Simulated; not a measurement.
MgF2 (CdI2 type, P-3m1) under volume change, DFT-PBE+D3(BJ) with PAW potentials, shape and atoms relaxed at each volume.

| V (Å³/atom) | E − E(relaxed) (meV/atom) | P (GPa) | gap on the k-mesh (eV) |
|---|---|---|---|
| 11.094 | 10.0 | 3.47 | 6.85 |
| 11.460 | 3.9 | 1.94 | 6.82 |
| 11.825 | 0.9 | 0.81 | 6.81 |
| 12.191 | 0.0 | 0.01 | 6.81 |
| 12.557 | 0.6 | -0.54 | 6.82 |
| 12.923 | 2.3 | -0.89 | 6.82 |
| 13.288 | 4.5 | -1.10 | 6.83 |

### Question
What does a third-order Birch–Murnaghan fit give for V₀, B₀ and B′?

### Answer
V₀ = 12.20 Å³/atom, B₀ = 22.1 GPa, B′ = 11.5.

The start of the workflow was typed in or built on a structure type; neither database checked (COD, Materials Project) lists it. It is not the phase usual at ambient conditions (space group No. 136). Symmetry was held in the PBE+D3(BJ) relaxation; whether a distortion lowers the energy is not shown.

Potentials: the earlier of the program's two PAW sets.
